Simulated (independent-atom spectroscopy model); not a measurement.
k-ratios are calculated against notional pure-element standards by Monte Carlo with 8000 tracks; absorption is included, secondary fluorescence is not, and H to Be give no line.

**Question.** At 15 keV and take-off angle 52.5° a compound of density 9.455 g/cm³ gives the k-ratios Gd Lα 0.392, Ag Lα 0.566. It holds only these elements. What is its simplest formula?

**Answer.** The composition follows by iterating the matrix correction: GdAg₂, with mass fractions Gd 42.2 %, Ag 57.8 %. The matrix corrections, mass fraction over k-ratio, are Gd 1.08, Ag 1.02; the escaping fractions of the generated X-rays are Gd 0.94, Ag 0.84.

Run: 0.53 s of CPU time on 1 thread of Intel(R) Xeon(R) Processor @ 2.60GHz (shared host), peak memory 0.87 GiB. The time includes the standards where they had not yet been cached.
